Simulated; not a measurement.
The cell below derives from a database structure.

Input and command of a plane-wave DFT calculation:

```yaml
crystal:
  lattice:
    - [0.0, 3.71866894, 3.71866894]
    - [3.71866894, 0.0, 3.71866894]
    - [3.71866894, 3.71866894, 0.0]
  atoms:
    - { symbol: Zr, position: [0.5, 0.5, 0.5] }
    - { symbol: Zr, position: [0.25, 0.25, 0.25] }
    - { symbol: Ir, position: [0.84161969, 0.84161969, 0.47514092] }
    - { symbol: Ir, position: [0.84161969, 0.47514092, 0.84161969] }
    - { symbol: Ir, position: [0.84161969, 0.84161969, 0.84161969] }
    - { symbol: Ir, position: [0.47514092, 0.84161969, 0.84161969] }
basis:
  ecutwfc: 420
kpoints:
  mp_grid: { grid: [4, 4, 4] }
hamiltonian:
  xc: pbe
scf:
  occupations: { method: gaussian, width: 0.1 }
  lower_state_search: "off"
output:
  forces: true
  stress: true
  eigenvalues: true
relax:
  adjacent_minimum: "off"
  f_tol: 0.04
  max_steps: 70
  cell: { stress_tol: 0.4 }
```

```bash
dft run input.yaml --threads 1 --pin off --max-ram 2560MiB --backend cpu --events-out ev --progress --plain --runs-dir out
```

Processor: Arm Neoverse N1, 1 thread, on a host shared with other jobs.

Problem. How long does it run, and how much memory does it take?

Solution. About 63 s, peak memory 0.35 GiB. It solves 56 bands at 8 k points (after reduction by symmetry) with about 1989 plane waves (on the last cell), in 50 SCF iterations over 8 ionic steps.
